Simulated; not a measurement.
According to PBEsol (plane waves, PAW), MoN in the hexagonal phase (P-6m2; Mo on 1a, N on 1f) relaxes to a = 2.844 Å, c = 2.826 Å. Mo has 6 nearest neighbours from 2.17 Å (trigonal prismatic); N has 6 nearest neighbours from 2.17 Å (trigonal prismatic). Against the elements it lies at -0.50 eV/atom, with no fitted shifts.

Electronic character: metallic (no gap). Gap from PBEsol with spin–orbit coupling: none (metallic).

The bulk modulus is 375 GPa. The relaxed-ion elastic constants in GPa are C11 = 648, C12 = 192, C13 = 241, C33 = 778, C44 = 132. The elastic constants imply a Debye temperature near 692 K. The highest mode at Γ lies at 15.20 THz.

The first step of the workflow began from a Materials Project structure, measured or hypothetical; the Crystallography Open Database copy checked does not list it. COD files the formula under space group No. 186. Whether it is the stable phase at ambient conditions was not checked. The cell was relaxed with PBEsol under the symmetry of its start; its stability against distortions is not shown here. The run is not spin-polarised. With an odd number of electrons in the cell and no spin polarisation, the count alone makes it a metal. As this level gives no gap, shear constants depend on the k-mesh and smearing (Fermi–Dirac, 0.1 eV here). As this level gives no gap, phonon frequencies hold no LO–TO term and depend on the k-mesh and smearing (Fermi–Dirac, 0.1 eV here). On the denser mesh and wider smearing of the elastic run this cell carries a stress of 0.3 GPa. The references are the lowest solids computed at this level, not always the standard phases (solids in place of the gases). Spin–orbit coupling is left out wherever it is not named.

Potentials: the earlier of the program's two PAW sets. The files were generated under PBE; for other functionals the program regenerates the frozen cores, and for LDA and PBEsol the local potential too.
